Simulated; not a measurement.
Q: Write an input for a single-point calculation of AcAs with PBE (scalar-relativistic), a cutoff of 600 eV (density cutoff 5 times that), a Γ-centred 8×8×8 mesh and Gaussian smearing of 0.05 eV, without spin polarisation. Forces, stress and eigenvalues are wanted. The structure:
```
CELL_PARAMETERS angstrom
0.0000000000 3.5821220111 3.5821220111
3.5821220111 0.0000000000 3.5821220111
3.5821220111 3.5821220111 0.0000000000
ATOMIC_POSITIONS crystal
Ac 0.0000000000 0.0000000000 0.0000000000
As 0.2500000000 0.2500000000 0.2500000000
```

A: 
```yaml
crystal:
  lattice:
    - [0.0, 3.5821220111, 3.5821220111]
    - [3.5821220111, 0.0, 3.5821220111]
    - [3.5821220111, 3.5821220111, 0.0]
  atoms:
    - { symbol: Ac, position: [0.0, 0.0, 0.0] }
    - { symbol: As, position: [0.25, 0.25, 0.25] }
basis:
  ecutwfc: 600
  ecutrho_ratio: 5
kpoints:
  mp_grid: { grid: [8, 8, 8] }
hamiltonian:
  xc: pbe
scf:
  occupations: { method: gaussian, width: 0.05 }
output:
  forces: true
  stress: true
  eigenvalues: true
```

Run as written, it has 36 valence electrons, 3119 plane waves at Γ, 24 symmetry operations and 29 irreducible k-points; it took 7 SCF iterations in all. 

The cell came from substitution into a structure type; whether the compound takes it is for experiment to say.

Time and hardware: a run of the PBE single point behind this (2 atoms in its input) took 3 s of wall time on 2 threads of Arm Neoverse V1. The command was `dft run input.yaml --threads 2 --pin off --max-ram 3072MiB --backend cpu --events-out ev --progress --plain --runs-dir out`. The host was shared with other jobs. The program was a development build.
